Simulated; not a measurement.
GaN (P6_3mc), relaxed with HSE06 (plane waves, PAW): a = b = 3.182 Å, c = 15.564 Å, α = β = 90.00°, γ = 120.00°.

| Item | Result |
|---|---|
| gap (eV) | 3.06 |
| B₀ by P(V) fit (GPa) | 198 |

Task: The same phase is relaxed and computed with r²SCAN in the same code. What are the cell and these values now?

Result: a = 3.181 Å, b = 3.181 Å, c = 15.572 Å, α = 90.00°, β = 90.00°, γ = 120.00°.

- gap (eV): 2.22
- B₀ by P(V) fit (GPa): 196

Built on a structure type that need not be the filed one of that space group: GaN, P6_3mc (Pearson symbol hP12). Not the usual ambient phase: GaN, P6_3mc (Pearson symbol hP12). All cells were relaxed under the symmetry of their starts (and spin orders); stability against distortions was not tested throughout. Scalar-relativistic: spin–orbit coupling is off unless named, which matters more the heavier the elements.

Potentials: the later of the program's two PAW sets.

The program is a plane-wave DFT code.
